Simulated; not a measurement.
A starting guess for Tb:

```yaml
crystal:
  lattice:
    - [3.60000, 0.00000, 0.00000]
    - [-1.80000, 3.11769, 0.00000]
    - [0.00000, 0.00000, 5.69160]
  atoms:
    - { symbol: Tb, position: [0.33333, 0.66667, 0.75000], spin: 6.0 }
    - { symbol: Tb, position: [0.66667, 0.33333, 0.25000], spin: 6.0 }
```

**Question.** What pressure does plane-wave PAW LDA find here?

**Answer.** -5.0 GPa.

**Question.** Cell and atoms are relaxed under the start's symmetry. What changes?

**Answer.** The volume shrinks by 16.8 % and the energy changes by -97 meV/atom; space group P6_3/mmc. Structure at the end of this first relaxation, on a coarse k-mesh:
```yaml
crystal:
  lattice:
    - [3.36225, 0.00000, 0.00000]
    - [-1.68112, 2.91179, 0.00000]
    - [0.00000, 0.00000, 5.42860]
  atoms:
    - { symbol: Tb, position: [0.33333, 0.66667, 0.75000] }
    - { symbol: Tb, position: [0.66667, 0.33333, 0.25000] }
```

Symmetry was held in the LDA relaxation. The runs shown start from the moments given; the last run of the workflow is ferromagnetic, chosen from 5 collinear starts compared on coarse meshes (ties went to the first, and starts can fall back to one state), not a proven ground state. Textbook magnetic order: helical, then ferromagnetic on cooling. Caveat: open 4f shells can settle in a state that is not the lowest. No Hubbard U is applied. Spin–orbit coupling is left out wherever it is not named.

Potentials: the later of the program's two PAW sets.
